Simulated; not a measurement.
According to the unnamed program at the PBE level (PAW), Zr$_{3}$O in the trigonal phase (R-3c; Zr on 18e, O on 6b) relaxes to a = 5.659 Å, c = 15.629 Å. Zr has 2 nearest neighbours from 2.27 Å (bent); O has 6 nearest neighbours from 2.27 Å (octahedral). Its formation energy from the elements is -1386 meV/atom, with no fitted shifts.

Electronic character: metallic (no gap).

The first step of the workflow began from a Materials Project structure, measured or hypothetical; the Crystallography Open Database files this formula in space group No. 167, but the cells were not matched. Its standing as an ambient phase is unchecked. The PBE relaxation kept the symmetry of its start; whether a distortion lowers the energy is not shown. The run is not spin-polarised. The references are the lowest solids computed at this level, not always the standard phases (solids in place of the gases). Scalar-relativistic: spin–orbit coupling is off unless named, which matters more the heavier the elements.

Potentials: the later of the program's two PAW sets.
